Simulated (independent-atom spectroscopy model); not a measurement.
**LaCN₂F: microprobe k-ratios**

Material: LaCN₂F, density 4.886 g/cm³ (from a DFT-relaxed cell). k-ratios are calculated against notional pure-element standards by Monte Carlo with 8000 tracks; absorption is included, secondary fluorescence is not, and H to Be give no line. Absorption of lines under 1 keV comes from tables that are poor there, so their k-ratios are uncertain by tens of per cent; lines near an edge of the matrix are ill-defined too.

Input settings:

```yaml
task: "epma"
elements: ["La", "C", "N", "F"]
counts: [1, 1, 2, 1]
density: 4.886   # g/cm^3
beam_energy: 20.0   # keV
take_off_angle: 40   # deg
```

Beam 20 keV at normal incidence, take-off angle 40°.

| line | mass share (%) | k-ratio | k / mass fraction | escaping fraction | mean depth (nm) |
| --- | --- | --- | --- | --- | --- |
| La Lα | 70.2 | 0.632 | 0.90 | 0.91 | 520 |
| C Kα | 6.1 | 0.0395 | 0.65 | 0.14 | 650 |
| N Kα | 14.2 | 0.0660 | 0.47 | 0.16 | 640 |
| F Kα | 9.6 | 0.0477 | 0.50 | 0.26 | 630 |

Run: 1.0 s of CPU time on 1 thread of Intel(R) Xeon(R) Processor @ 2.60GHz (shared host), peak memory 0.87 GiB. The time includes the standards where they had not yet been cached.
